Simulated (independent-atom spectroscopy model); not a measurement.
Calculated for a thin film: kinematic factor at the mean atomic weight, Rutherford cross section in the laboratory frame with L'Ecuyer screening, area = atoms × cross section. Energy loss, isotope splitting and nuclear resonances are left out, resolution is ideal, and atoms about as light as the ion give no peak. Conditions: 0.3 MeV ¹H ions, scattering angle 150°.

Task: Which composition gives this spectrum?

```
energy (keV)  relative intensity
       261.0                 9.7
       284.3                54.6
       292.3               100.0
```

In this model the signal per atom, relative to the largest, is 0.0485 for the peak at 261.0, 0.273 for the peak at 284.3, 1.00 for the peak at 292.3.

A. Nd₂Al₂Ga₃
B. NdAl₂Ga₂
C. Nd₂Al₃Ga
D. NdAlGa

Result: B. Assignments: 261.0 Al, 284.3 Ga, 292.3 Nd. Intensity over signal per atom gives Al 9.7/0.0485 ≈ 200, Ga 54.6/0.273 ≈ 200, Nd 100.0/1.00 ≈ 100, in the ratio 2 : 2 : 1.
